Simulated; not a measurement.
A starting guess for ZrGe:

```xyz
2
Lattice="3.7339 0.0000 0.0000 -1.8669 3.2336 0.0000 0.0000 0.0000 3.6441" Properties=species:S:1:pos:R:3 pbc="T T T"
Zr     0.0000     0.0000     0.0000
Ge     1.8669     1.0779     1.8220
```

Q: What pressure does the unnamed program at the PBE level (PAW) find here?

A: -3.0 GPa.

Q: Cell and atoms are relaxed under the start's symmetry. What changes?

A: The volume shrinks by 9.8 % and the energy changes by -94 meV/atom; space group P-6m2. Structure at the end of this first relaxation, on a coarse k-mesh:
```xyz
2
Lattice="3.2138 0.0000 0.0000 -1.6069 2.7832 0.0000 0.0000 0.0000 4.4381" Properties=species:S:1:pos:R:3 pbc="T T T"
Zr     0.0000     0.0000     0.0000
Ge     1.6069     0.9277     2.2190
```

The cell is a constructed one: a structure type filled with these elements; neither database checked (COD, Materials Project) lists it. Its standing as an ambient phase is unchecked. The PBE relaxation kept the symmetry of its start; whether a distortion lowers the energy is not shown. No spin polarisation was allowed.

Potentials: the later of the program's two PAW sets.
